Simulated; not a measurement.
Values for one crystal, relaxed and computed with plane-wave PAW PBEsol; other levels are named.

Volume per atom: 10.00 Å³
Electronic character: metallic (no gap)
Young's modulus: 201 GPa
Elastic constants (relaxed ions, GPa): C11 = 403, C12 = 144, C44 = 50.4
Debye temperature from the elastic constants: 462 K
Density of states at the Fermi level: 1.0 states/eV per atom (mean over ±0.08 eV)
Formation energy from the elements (no fitted shifts): -0.062 eV/atom

Task: Which of these materials gives this?
(A) MnCuAs, P4/nmm (Mn on 2c, Cu on 2b, As on 2c)
(B) ZrN, rock salt
(C) RuN, zinc blende
(D) CuNi3N, anti-perovskite

Result: D, CuNi3N, anti-perovskite

Space group Pm-3m (anti-perovskite). The workflow started from a Materials Project entry (that database holds measured and hypothetical structures alike); the Crystallography Open Database copy checked does not list it. Whether it is the stable phase at ambient conditions was not checked. Symmetry was held in the PBEsol relaxation; whether a distortion lowers the energy is not shown. Magnetic state: ferromagnetic, the only order run, not a proven ground state. No Hubbard U is applied. As this level gives no gap, shear constants depend on the k-mesh and smearing (Fermi–Dirac, 0.1 eV here). The references are the lowest solids computed at this level, not always the standard phases (solids in place of the gases).

Potentials: the later of the program's two PAW sets.
